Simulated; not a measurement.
ISi:
```
ISi
1.0
    4.01966     0.00000     0.00000
   -2.00983     3.48112     0.00000
    0.00000     0.00000    38.00000
Si I
2 2
Cartesian
  0.00000   2.32075  18.65740
  2.00983   1.16037  19.34260
  0.00000   2.32075  16.19891
  2.00983   1.16037  21.80109
```
Free-standing layer in the xy plane with vacuum along z and no interaction between images.

Relaxed with r²SCAN+D4.

Tabulate the total density of states from DFT-r²SCAN+D4 with PAW potentials.

States/eV per cell of 4 atoms, means over 0.25 eV bins, energy of the bin centre from the valence-band maximum.

| E (eV) | total |
|---|---|
| -7.85 | 0.34 |
| -7.60 | 1.31 |
| -7.35 | 1.00 |
| -7.10 | 0.77 |
| -6.85 | 0.68 |
| -6.60 | 0.64 |
| -6.35 | 0.64 |
| -6.10 | 0.73 |
| -5.85 | 1.84 |
| -5.60 | 0.00 |
| -5.35 | 0.00 |
| -5.10 | 0.00 |
| -4.85 | 0.27 |
| -4.60 | 3.30 |
| -4.35 | 2.34 |
| -4.10 | 2.67 |
| -3.85 | 4.42 |
| -3.60 | 3.59 |
| -3.35 | 2.89 |
| -3.10 | 1.74 |
| -2.85 | 6.47 |
| -2.60 | 4.80 |
| -2.35 | 2.86 |
| -2.10 | 2.60 |
| -1.85 | 2.49 |
| -1.60 | 3.42 |
| -1.35 | 3.08 |
| -1.10 | 2.80 |
| -0.85 | 2.53 |
| -0.60 | 1.75 |
| -0.35 | 1.16 |
| -0.10 | 0.81 |
| 0.15 | 0.00 |
| 0.40 | 0.00 |
| 0.65 | 0.00 |
| 0.90 | 0.00 |
| 1.15 | 0.79 |
| 1.40 | 0.98 |
| 1.65 | 1.48 |
| 1.90 | 1.22 |
| 2.15 | 1.94 |
| 2.40 | 2.36 |
| 2.65 | 3.71 |
| 2.90 | 3.92 |
| 3.15 | 3.15 |
| 3.40 | 2.05 |
| 3.65 | 2.02 |
| 3.90 | 0.91 |
| 4.15 | 1.49 |
| 4.40 | 2.65 |
| 4.65 | 1.73 |

Space group P-3m1 (capped honeycomb (chair)-type). The layer was typed in or built on a layer type; whether it exists free-standing was not checked. The r²SCAN+D4 relaxation kept the symmetry of its start; whether a distortion lowers the energy is not shown. Scalar-relativistic: spin–orbit coupling is off unless named, which matters more the heavier the elements.

Potentials: the later of the program's two PAW sets.
